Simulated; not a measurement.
## Two-dimensional PS, first-principles data

PS:
```
PS
1.0
    3.47629     0.00000     0.00000
    0.00000     4.20900     0.00000
    0.00000     0.00000    41.00000
P S
4 4
Direct
  0.00000   0.93159   0.53642
  0.50000   0.56841   0.53642
  0.00000   0.06841   0.46358
  0.50000   0.43159   0.46358
  0.00000   0.99326   0.58753
  0.50000   0.50674   0.58753
  0.00000   0.00674   0.41247
  0.50000   0.49326   0.41247
```
The layer is periodic in x and y and isolated along z.

Method: the unnamed program at the r²SCAN+D4 level (PAW). Lattice and atoms are relaxed at this level; other levels are named.

### Structure

```json
{
  "In-plane lattice": "a = 3.476 Å, b = 4.209 Å",
  "distance_between_the_outermost_nuclei": "7.18 Å"
}
```

### Electronic structure

```json
{
  "electronic_character": "metallic",
  "work_function": "4.46 eV"
}
```

### Charges

```json
{
 "bader_charges": "P +0.33, S -0.33 e"
}
```

Space group Pmna (capped phosphorene-type). The layer was typed in or built on a layer type; whether it exists free-standing was not checked. The r²SCAN+D4 relaxation kept the symmetry of its start; whether a distortion lowers the energy is not shown.

Potentials: the later of the program's two PAW sets.
